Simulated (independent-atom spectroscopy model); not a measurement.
Simulated ion backscattering from a thin film (Rutherford cross sections with L'Ecuyer screening, mean atomic weights, no energy loss or resonances); ideal resolution, and atoms about as light as the ion give no peak. Conditions: 2 MeV ⁴He ions, scattering angle 150°.

Q: Every element of the compound shows at least one peak. Which elements are present, and in what ratio?

```csv
energy (keV),relative intensity
770,15.4
1530,80.2
1703,100.0
```

In this model the signal per atom, relative to the largest, is 0.0343 for the peak at 770, 0.401 for the peak at 1530, 1.00 for the peak at 1703.

A: Nb₂Fe₄O₉. Assignments: 770 O, 1530 Fe, 1703 Nb. Intensity over signal per atom gives O 15.4/0.0343 ≈ 450, Fe 80.2/0.401 ≈ 200, Nb 100.0/1.00 ≈ 100, in the ratio 9 : 4 : 2.
